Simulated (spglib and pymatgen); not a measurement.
```cif
data_Si6V3
_chemical_formula_sum 'V3 Si6'
_space_group_name_H-M_alt 'P6422'
_space_group_IT_number 181
_space_group_name_Hall 'P 64 2 (0 0 2)'
_cell_length_a 4.53626
_cell_length_b 4.53626
_cell_length_c 6.31248
_cell_angle_alpha 90.000
_cell_angle_beta 90.000
_cell_angle_gamma 120.000
loop_
_atom_site_label
_atom_site_type_symbol
_atom_site_symmetry_multiplicity
_atom_site_Wyckoff_symbol
_atom_site_fract_x
_atom_site_fract_y
_atom_site_fract_z
_atom_site_occupancy
V1 V 3 c 0.50000 0.00000 0.00000 1
Si1 Si 6 i 0.16280 0.32559 0.00000 1
```

Problem. Describe the stacking of atomic layers parallel to (100) and the surface mesh of an ideal cut.

Solution. Surface mesh 4.536 Å × 6.312 Å, angle 90.0°, area 28.64 Å². The stacking repeats (up to a lateral shift) every 3.929 Å. Layers (atoms within 0.1 Å grouped), per mesh:

```tsv
layer	height (Å)	atoms	gap to next (Å)
1	0.00	V2	0.69
2	0.69	Si	0.64
3	1.32	Si2	0.64
4	1.96	V	0.64
5	2.60	Si2	0.64
6	3.24	Si	0.69
```

Structure: Materials Project mp-11190, relaxed with DFT. Worked out with spglib and pymatgen to 0.01 Å.
